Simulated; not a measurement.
**Is this Ta2F stable against decomposition?**

Computed with DFT PBE, scalar-relativistic, plane waves, PAW. Settings: cutoff 420 eV, Γ-centred meshes spaced at most about 0.3 Å⁻¹, and about 0.25 Å⁻¹ or finer for metals (2π included), Gaussian smearing. No spin polarisation.

Energies over the elements count from the elements' standard structures at the same level (F₂ as a molecule), with no fitted energy shifts.

These are static total energies at zero pressure. No dispersion correction is applied, so the spacing and binding between layers, chains or molecules are poorly described (TaF5 C2/m). These runs have no spin–orbit coupling, which can matter for Ta. In Ta2F R-3m an odd number of electrons in the primitive cell allows no gap without spin; a larger cell or a magnetic state could open one. A magnetic state wasn't ruled out in cells without spin, among them Ta2F R-3m.

The competitors are the elements and 2 reference phases of this chemical system (from databases or known types: TaF3, TaF5), relaxed at the same level; other known phases may be missing.

The candidate was reached from: Ho2C type (R-3m).

```
CELL_PARAMETERS angstrom
1.56976 0.90630 5.74266
-1.56976 0.90630 5.74266
0.00000 -1.81260 5.74266
ATOMIC_POSITIONS crystal
Ta 0.77699 0.77699 0.77699
Ta 0.22301 0.22301 0.22301
F 0.00000 0.00000 0.00000
```

**Question.** Is it stable, and against what?

**Answer.** Not stable. Its formation energy is -0.444 eV/atom. The lowest competing mixture at this composition is this:

```csv
phase,space group,source,share of atoms,ΔE_f (eV/atom)
Ta,-,element,0.6000,-0.0011
TaF5,C2/m (No. 12),Materials Project,0.4000,-3.235
```

The lowest database cell of Ta (-0.0011) lies slightly below the reference, hence the non-zero entry.

The mixture lies at -1.295 eV/atom, and the candidate lies 0.85 eV/atom above it. The candidate matches no cell in the subsets of the Crystallography Open Database and the Materials Project at hand. The margin is far too high for a likely synthesis. It has the anti-cadmium chloride type.
